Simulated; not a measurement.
**Is this Hf₅F₂ stable against decomposition?**

These are results of DFT PBE, scalar-relativistic, plane waves, PAW, not measurements. All cells share a 420 eV cutoff and Γ-centred k meshes spaced about 0.3 Å⁻¹ or finer (0.25 for metals, 2π included). No spin polarisation.

The zero of energy is the elements' standard structures at the same level (F₂ as a molecule); no fitted shifts are applied.

These are static total energies at zero pressure. No dispersion correction is applied, so the spacing and binding between layers, chains or molecules are poorly described (Hf5F2 R-3m). Spin–orbit coupling, which can matter for Hf, is left out.

The competitors are the elements and 1 reference phase of this chemical system (from databases or known types: HfF4), relaxed at the same level; other known phases may be missing.

The candidate was reached from: a cell proposed by chemical analogy.

```cif
data_structure
_symmetry_space_group_name_H-M 'P 1'
_symmetry_Int_Tables_number 1
_cell_length_a 15.8138
_cell_length_b 15.8138
_cell_length_c 15.8138
_cell_angle_alpha 11.623
_cell_angle_beta 11.623
_cell_angle_gamma 11.623
_cell_volume 139.48
loop_
_atom_site_label
_atom_site_type_symbol
_atom_site_fract_x
_atom_site_fract_y
_atom_site_fract_z
_atom_site_occupancy
Hf1 Hf 0.22602 0.22602 0.22602 1
Hf2 Hf 0.77398 0.77398 0.77398 1
Hf3 Hf 0.61053 0.61053 0.61053 1
Hf4 Hf 0.00000 0.00000 0.00000 1
Hf5 Hf 0.38947 0.38947 0.38947 1
F1 F 0.86423 0.86423 0.86423 1
F2 F 0.13577 0.13577 0.13577 1
```

**Question.** Into what would it decompose?

**Answer.** Its formation energy is -1.219 eV/atom. The lowest competing mixture at this composition is this:

```json
{"phase": "Hf", "space group": "-", "source": "element", "share of atoms": "0.6429", "ΔE_f (eV/atom)": "-0.0012"}
{"phase": "HfF4", "space group": "C2/c (No. 15)", "source": "Materials Project", "share of atoms": "0.3571", "ΔE_f (eV/atom)": "-3.710"}
```

The lowest database cell of Hf (-0.0012) lies slightly below the reference, hence the non-zero entry.

The mixture lies at -1.326 eV/atom, and the candidate lies 107 meV/atom above it. The candidate matches no cell in the subsets of the Crystallography Open Database and the Materials Project at hand. It is metastable at best. Phonons aren't part of this comparison.
